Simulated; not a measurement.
An input:

Input:
```yaml
crystal:
  lattice:
    - [7.0646583649, 0.0, 0.0]
    - [0.0, 5.1439898587, 0.0]
    - [0.0, 0.0, 8.0683058589]
  atoms:
    - { symbol: Ni, position: [0.9078315737, 0.75, 0.3728268143] }
    - { symbol: Ni, position: [0.0921684263, 0.25, 0.6271731857] }
    - { symbol: Ni, position: [0.5921684263, 0.25, 0.8728268143] }
    - { symbol: Ni, position: [0.4078315737, 0.75, 0.1271731857] }
    - { symbol: Ni, position: [0.2338108879, 0.9953603269, 0.3751823176] }
    - { symbol: Ni, position: [0.7661891121, 0.0046396731, 0.6248176824] }
    - { symbol: Ni, position: [0.2661891121, 0.0046396731, 0.8751823176] }
    - { symbol: Ni, position: [0.7338108879, 0.9953603269, 0.1248176824] }
    - { symbol: Ni, position: [0.7338108879, 0.5046396731, 0.1248176824] }
    - { symbol: Ni, position: [0.2661891121, 0.4953603269, 0.8751823176] }
    - { symbol: Ni, position: [0.7661891121, 0.4953603269, 0.6248176824] }
    - { symbol: Ni, position: [0.2338108879, 0.5046396731, 0.3751823176] }
    - { symbol: Sn, position: [0.5596419832, 0.75, 0.405068954] }
    - { symbol: Sn, position: [0.4403580168, 0.25, 0.594931046] }
    - { symbol: Sn, position: [0.9403580168, 0.25, 0.905068954] }
    - { symbol: Sn, position: [0.0596419832, 0.75, 0.094931046] }
    - { symbol: Sn, position: [0.0970111358, 0.75, 0.6419270504] }
    - { symbol: Sn, position: [0.9029888642, 0.25, 0.3580729496] }
    - { symbol: Sn, position: [0.4029888642, 0.25, 0.1419270504] }
    - { symbol: Sn, position: [0.5970111358, 0.75, 0.8580729496] }
kpoints:
  mp_grid: { grid: [6, 8, 5] }
basis: { xc_grid: 2 }
hamiltonian:
  xc: pbesol
  pseudopotentials: { kind: paw }
scf:
  occupations: { method: gaussian, width: 0.1 }
relax:
  f_tol: 0.002
  max_steps: 60
  cell: { stress_tol: 0.015 }
output: { eigenvalues: true }
```

How many symmetry operations and irreducible k-points will the run report?

8 operations, 60 of 240 k-points.

With a cutoff of 420 eV, how many plane waves at Γ?

5725.

It took about 16 core-minutes (a rough figure) on shared server cores.

Space group Pnma. The first step of the workflow began from a Materials Project structure, measured or hypothetical; the Crystallography Open Database files this formula in space group No. 62, but the cells were not matched. Its standing as an ambient phase is unchecked. The PBEsol relaxation kept the symmetry of its start; whether a distortion lowers the energy is not shown. No spin polarisation was allowed. Spin–orbit coupling is left out wherever it is not named.

Potentials: the later of the program's two PAW sets.

The program is a plane-wave DFT code.
